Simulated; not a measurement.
SiH8N2F6 in space group P6_3mc (No. 186; Pearson symbol hP34) at seven volumes, DFT-LDA with PAW potentials, shape and atoms relaxed at each. One row is withheld.

```tsv
V (Å³/atom)	P (GPa)	gap on the k-mesh (eV)
6.574	5.04	7.79
6.791	?	?
7.008	1.35	7.38
7.225	0.00	7.19
7.441	-1.07	7.01
7.658	-1.93	6.85
7.875	-2.58	6.70
```

Fit the shown pressures and predict the withheld one.

P = (3/2)B₀(x^(7/2) − x^(5/2))[1 + (3/4)(B′ − 4)(x − 1)] with x = (V₀/V)^(2/3). Least squares on the six rows gives V₀ = 7.225 Å³/atom, B₀ = 39.7 GPa, B′ = 6.34. At V = 6.791, x = 1.0422 and P = 2.99 GPa. The run itself gave 3.00 GPa.

Do the same for the gap.

A parabola in y = ln(V/V₀) gives E_g = 7.19 + (-6.0)y + (4)y² eV; at y = -0.0619 that is 7.58 eV. The run gave 7.58 eV.

The first step of the workflow began from a Materials Project structure, measured or hypothetical; the Crystallography Open Database files this formula in space group No. 186, but the cells were not matched. Whether it is the stable phase at ambient conditions was not checked. The cell was relaxed with LDA under the symmetry of its start. At this level the phase is dynamically unstable (imaginary phonons). The volume lies over 15 % below that of the usual cell of this phase: another minimum, or an error of the functional. This is ammonium hexafluorosilicate, (NH₄)₂SiF₆, an ionic salt of NH₄⁺ and SiF₆²⁻ ions with N–H···F hydrogen bonds, computed without a dispersion correction.

Potentials: the later of the program's two PAW sets.
